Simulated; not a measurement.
Molecular dynamics on a 2×2×2 supercell (32 atoms) of CaZrN2 (ordering on rocksalt), relaxed with r2SCAN. Forces come from PBEsol: a Nosé-Hoover thermostat at fixed volume, 300 K, steps of 2 fs. Classical nuclei, no spin polarisation; a few dozen steps show the first response, not equilibrium. The structure comes from a prototype and may be hypothetical.

```yaml
crystal:
  lattice:
    - [6.6982510679, 0.0, 0.0]
    - [0.0, 6.6982510679, 0.0]
    - [0.0, 0.0, 9.2428402575]
  atoms:
    - { symbol: Ca, position: [0.0, 0.0, 0.0] }
    - { symbol: "N", position: [0.0, 0.0, 0.25] }
    - { symbol: Zr, position: [0.25, 0.25, 0.25] }
    - { symbol: "N", position: [0.25, 0.25, 0.0] }
    - { symbol: Ca, position: [0.0, 0.0, 0.5] }
    - { symbol: "N", position: [0.0, 0.0, 0.75] }
    - { symbol: Zr, position: [0.25, 0.25, 0.75] }
    - { symbol: "N", position: [0.25, 0.25, 0.5] }
    - { symbol: Ca, position: [0.0, 0.5, 0.0] }
    - { symbol: "N", position: [0.0, 0.5, 0.25] }
    - { symbol: Zr, position: [0.25, 0.75, 0.25] }
    - { symbol: "N", position: [0.25, 0.75, 0.0] }
    - { symbol: Ca, position: [0.0, 0.5, 0.5] }
    - { symbol: "N", position: [0.0, 0.5, 0.75] }
    - { symbol: Zr, position: [0.25, 0.75, 0.75] }
    - { symbol: "N", position: [0.25, 0.75, 0.5] }
    - { symbol: Ca, position: [0.5, 0.0, 0.0] }
    - { symbol: "N", position: [0.5, 0.0, 0.25] }
    - { symbol: Zr, position: [0.75, 0.25, 0.25] }
    - { symbol: "N", position: [0.75, 0.25, 0.0] }
    - { symbol: Ca, position: [0.5, 0.0, 0.5] }
    - { symbol: "N", position: [0.5, 0.0, 0.75] }
    - { symbol: Zr, position: [0.75, 0.25, 0.75] }
    - { symbol: "N", position: [0.75, 0.25, 0.5] }
    - { symbol: Ca, position: [0.5, 0.5, 0.0] }
    - { symbol: "N", position: [0.5, 0.5, 0.25] }
    - { symbol: Zr, position: [0.75, 0.75, 0.25] }
    - { symbol: "N", position: [0.75, 0.75, 0.0] }
    - { symbol: Ca, position: [0.5, 0.5, 0.5] }
    - { symbol: "N", position: [0.5, 0.5, 0.75] }
    - { symbol: Zr, position: [0.75, 0.75, 0.75] }
    - { symbol: "N", position: [0.75, 0.75, 0.5] }
kpoints:
  mp_grid: { grid: [2, 2, 2] }
hamiltonian:
  xc: pbesol
scf:
  occupations: { method: fermi_dirac, width: 0.026 }
md:
  ensemble: nvt_nose_hoover
  temperature: 300
  timestep: 2.0
  n_steps: 20
  initial_velocities: maxwell_boltzmann
  seed: 8158
```

Command: `dft run input.yaml --threads 4 --pin off --max-ram 3686MiB --backend cpu --events-out ev --progress --plain --runs-dir out`. It took 2.4 min on 4 threads of Arm Neoverse V1 (shared host); peak host memory 2 GiB.

| step | t (fs) | T (K) | free energy F from step 0 (meV/atom) | kinetic energy (meV/atom) | largest force (eV/Å) |
| --- | --- | --- | --- | --- | --- |
| 0 | 0 | 300 | 0.0 | 37.6 | 0.00 |
| 1 | 2 | 295 | 0.6 | 37.0 | 0.25 |
| 2 | 4 | 282 | 2.2 | 35.3 | 0.49 |
| 3 | 6 | 262 | 4.8 | 32.8 | 0.71 |
| 4 | 8 | 237 | 8.0 | 29.6 | 0.90 |
| 5 | 10 | 209 | 11.4 | 26.2 | 1.08 |
| 6 | 12 | 183 | 14.8 | 22.9 | 1.23 |
| 7 | 14 | 161 | 17.6 | 20.1 | 1.34 |
| 8 | 16 | 144 | 19.7 | 18.1 | 1.42 |
| 9 | 18 | 136 | 20.8 | 17.0 | 1.53 |
| 10 | 20 | 135 | 20.9 | 16.9 | 1.61 |
| 11 | 22 | 143 | 20.0 | 17.9 | 1.68 |
| 12 | 24 | 157 | 18.2 | 19.7 | 1.72 |
| 13 | 26 | 178 | 15.7 | 22.2 | 1.75 |
| 14 | 28 | 201 | 12.9 | 25.2 | 1.77 |
| 15 | 30 | 226 | 9.9 | 28.3 | 1.76 |
| 16 | 32 | 250 | 7.0 | 31.3 | 1.74 |
| 17 | 34 | 271 | 4.5 | 33.9 | 1.69 |
| 18 | 36 | 288 | 2.5 | 36.0 | 1.62 |
| 19 | 38 | 300 | 1.2 | 37.5 | 1.59 |
| 20 | 40 | 305 | 0.6 | 38.2 | 1.56 |

The temperature starts at 300 K, is lowest at step 10 (135 K, 20 fs) and ends at 305 K. The atoms start on their lattice sites with kinetic energy alone, so much of it first passes into potential energy. 

Positions (Å) and forces (eV/Å) at step 20:
```
Ca  -0.069   0.073   0.009     0.553  -0.585  -0.048
N   -0.013  -0.075   2.352     0.023   0.191  -0.075
Zr   1.700   1.650   2.202     0.162  -0.421   0.296
N    1.670   1.686   0.113    -0.069  -0.085   0.465
Ca  -0.010  -0.020   4.703     0.390   0.021  -0.402
N    0.029   0.051   6.975    -0.205  -0.207   0.392
Zr   1.732   1.724   6.928    -0.835  -1.050  -0.451
N    1.706   1.629   4.847    -0.080   0.486  -0.045
Ca  -0.013   3.341   0.026    -0.152   0.194  -0.197
N   -0.069   3.454   2.352     0.069  -0.360   0.134
Zr   1.577   5.043   2.192     0.670   0.223   0.736
N    1.685   5.022   0.169    -0.372  -0.012  -0.185
Ca   0.065   3.318   4.706    -0.329   0.266  -0.583
N    0.004   3.319   6.994     0.199   0.129   0.078
Zr   1.755   4.981   6.889    -0.949   0.945  -0.379
N    1.753   5.027   4.794    -0.615  -0.512   0.555
Ca   3.364  -0.038  -0.018    -0.458   0.605   0.913
N    3.230   0.063   2.362     0.305   0.200  -0.823
Zr   4.949   1.773   2.295     0.020  -0.803  -0.804
N    4.993   1.688   0.204     0.037   0.152   0.460
Ca   3.347  -0.057   4.572     0.152   0.423   1.264
N    3.396  -0.054   6.973    -0.131   0.067  -0.090
Zr   5.032   1.651   6.897     0.579  -0.308  -0.130
N    5.033   1.634   4.863     0.060   0.363  -0.544
Ca   3.320   3.346   0.035     0.265   0.028   0.170
N    3.335   3.258   2.360     0.038   0.074  -0.308
Zr   5.100   5.035   2.245    -0.619   0.224   0.111
N    4.958   5.042   0.176     0.634  -0.270  -0.028
Ca   3.409   3.335   4.614    -0.474   0.092   0.566
N    3.357   3.372   6.991    -0.023  -0.095  -0.101
Zr   4.956   4.985   6.960     1.038   0.436  -1.082
N    5.027   5.030   4.835     0.115  -0.410   0.134
```
